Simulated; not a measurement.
**Trial structures of KTlS₂**

KTlS₂ was placed in 7 structures, borrowed from other compounds or built from prototypes, and relaxed with PBEsol and then r2SCAN+rVV10 in a plane-wave code, symmetry kept. Energies are static, from a final single point; gaps are the least over its mesh and special points. The cells were built from prototypes, so some may not be known phases; spin polarisation is off.

```
                 start   ends in  volume (Å³/atom)  energy, r2SCAN+rVV10 (meV/atom)  gap, r2SCAN+rVV10 (eV)    shaken (PBEsol)
InAgSe2 type (No. 160)       R3m             32.13                              265                   metal      falls 168 meV
 GaCuS2 type (No. 122)     I-42d             28.86                               42                    1.24       falls 10 meV
 MgZrN2 type (No. 141)  I4_1/amd             26.34                               68                    1.78       falls 53 meV
 AlCuO2 type (No. 166)      R-3m             39.27                              312                    2.12      falls 207 meV
 RbScO2 type (No. 194)  P6_3/mmc             25.02                               55                    1.29  returns (8 atoms)
 LiGaO2 type (No. 166)      R-3m             24.98                               49                    1.25  returns (8 atoms)
NaAlTe2 type (No. 140)    I4/mcm             25.52                                0                    1.76  returns (8 atoms)
```
Energies count from the lowest cell; the last column tells what a randomly displaced small cell does when relaxed without symmetry, which tests only the distortions that fit it.

Of the symmetric cells the lowest is the one started from NaAlTe2 type (No. 140), which ends in I4/mcm (No. 140), 42 meV an atom below the next (GaCuS2 type (No. 122)). With PBEsol some shaken cells land within 15 meV an atom of the lowest symmetric one. Other structures, not tried here, could lie lower.

The falls are PBEsol's, in meV an atom on the shaken cell's own mesh; a cell that falls isn't a minimum, and its place in the table may change once it distorts.

The cells in order of energy (the first three):
- NaAlTe2 type (No. 140): I4/mcm, 25.52 Å³ an atom. K is surrounded by 8 S at 3.32 Å and 2 K at 3.44 Å; Tl is surrounded by 4 S at 2.57 Å; S is surrounded by 2 Tl at 2.57 Å and 4 K at 3.32 Å.
- GaCuS2 type (No. 122): I-42d, 28.86 Å³ an atom. Around K lie 4 S at 3.13 Å; around Tl lie 4 S at 2.53 Å; around S lie 2 Tl at 2.53 Å and 2 K at 3.13 Å.
- LiGaO2 type (No. 166): R-3m, 24.98 Å³ an atom. K is surrounded by 6 S at 3.15 Å; Tl is surrounded by 6 S at 2.74 Å; S is surrounded by 3 Tl at 2.74 Å and 3 K at 3.15 Å.

The lowest symmetric cell:
```yaml
crystal:
  lattice:
    - [-3.85430, 3.85430, 3.43535]
    - [3.85430, -3.85430, 3.43535]
    - [3.85430, 3.85430, -3.43535]
  atoms:
    - { symbol: K, position: [0.75000, 0.75000, 0.00000] }
    - { symbol: K, position: [0.25000, 0.25000, 0.00000] }
    - { symbol: Tl, position: [0.25000, 0.75000, 0.50000] }
    - { symbol: Tl, position: [0.75000, 0.25000, 0.50000] }
    - { symbol: S, position: [0.17520, 0.67520, 0.85039] }
    - { symbol: S, position: [0.67520, 0.82480, 0.50000] }
    - { symbol: S, position: [0.32480, 0.17520, 0.50000] }
    - { symbol: S, position: [0.82480, 0.32480, 0.14961] }
```

Spin-orbit coupling is left out; in compounds of Pb, Bi, Tl or Hg it can lower a gap by up to about 1 eV, split its edges or invert the bands.

Wall time of the runs with 4 to 8 atoms in the input: r2SCAN+rVV10 single point (7 runs), 14 to 33 s each; PBEsol relaxation (14 runs), 12 s to 8.6 min each; r2SCAN+rVV10 relaxation (7 runs), 30 to 74 s each. They ran on 2 to 4 threads of Arm Neoverse V1 or Arm Neoverse V2. Launch command of the longest: `dft run input.yaml --threads 2 --pin off --max-ram 2211MiB --backend cpu --events-out ev --progress --plain --runs-dir out`. The times give a sense of scale, and aren't a controlled comparison. The hosts were shared, and the program was a development build.
